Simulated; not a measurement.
V2NS2:
```xyz
5
Lattice="3.0720 0.0000 0.0000 -1.5360 2.6605 0.0000 0.0000 0.0000 37.0000" Properties=species:S:1:pos:R:3 pbc="T T F"
S      0.0000     1.7736    15.8836
V      1.5360     0.8868    17.4567
N      0.0000     0.0000    18.5000
V      0.0000     1.7736    19.5433
S      1.5360     0.8868    21.1164
```
Free-standing layer in the xy plane with vacuum along z and no interaction between images.

In-plane strain on the PBE-relaxed layer, atoms relaxed; DFT-PBE with PAW potentials. Strained cells keep their symmetry and size, so buckling under compression is not allowed; words on stability below refer to the unstrained layer.

```tsv
strain x / y (%)	ΔE (meV/atom)	tension xx (N/m)	tension yy (N/m)	thickness (Å)	work function (eV)
-4 / -4	42.7	-11.13	-11.13	5.41	5.04
-2 / -2	10.4	-5.27	-5.27	5.32	5.19
-1 / 0	1.0	-1.96	-0.58	5.25	5.31
0 / 0	0.0	0.00	0.00	5.23	5.36
1 / 0	?	?	?	?	?
2 / 2	9.8	4.62	4.62	5.16	5.53
4 / 4	?	?	?	?	?
```

### Question
Some entries are withheld; supply them.

### Answer

- 1 / 0, ΔE (meV/atom): 1.0
- 1 / 0, tension xx (N/m): 1.84
- 1 / 0, tension yy (N/m): 0.57
- 1 / 0, thickness (Å): 5.21
- 1 / 0, work function (eV): 5.40
- 4 / 4, ΔE (meV/atom): 37.7
- 4 / 4, tension xx (N/m): 8.52
- 4 / 4, tension yy (N/m): 8.52
- 4 / 4, thickness (Å): 5.08
- 4 / 4, work function (eV): 5.72

Space group P-3m1 (M2XT2 MXene (fcc sites)-type). The layer was typed in or built on a layer type; whether it exists free-standing was not checked. The cell was relaxed with PBE under the symmetry of its start; whether a distortion lowers the energy is not shown. The workflow began spin-polarised and lost its moments.

Potentials: the later of the program's two PAW sets.
